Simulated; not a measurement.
Data:

NbRu:
```cif
data_NbRu
_chemical_formula_sum 'Ru1 Nb1'
_space_group_name_H-M_alt 'P 1'
_space_group_IT_number 1
_cell_length_a 3.05795
_cell_length_b 3.05795
_cell_length_c 3.41789
_cell_angle_alpha 90.000
_cell_angle_beta 90.000
_cell_angle_gamma 90.000
loop_
_space_group_symop_operation_xyz
  'x, y, z'
loop_
_atom_site_label
_atom_site_type_symbol
_atom_site_fract_x
_atom_site_fract_y
_atom_site_fract_z
_atom_site_occupancy
Ru1 Ru 0.50000 0.50000 0.50000 1
Nb1 Nb 0.00000 0.00000 0.00000 1
```

This is the PBE-relaxed structure.

Task: All from DFT-PBE with PAW potentials, unless another level is named. Estimate the formation energy from the elements (no fitted shifts).

Result: -19 kJ/mol of atoms.

Task: And the density of states at the Fermi level?

Result: 1.3 states/eV per atom (mean over ±0.08 eV).

Space group P4/mmm (L1₀ or tetragonal B2). The workflow started from an entry of the Crystallography Open Database (COD), which files this formula under 2 space groups. Whether it is the stable phase at ambient conditions was not checked. The cell was relaxed with PBE under the symmetry of its start; its stability against distortions is not shown here. No spin polarisation was allowed. The references are the lowest solids computed at this level, not always the standard phases. Scalar-relativistic: spin–orbit coupling is off unless named, which matters more the heavier the elements.

Potentials: the later of the program's two PAW sets.
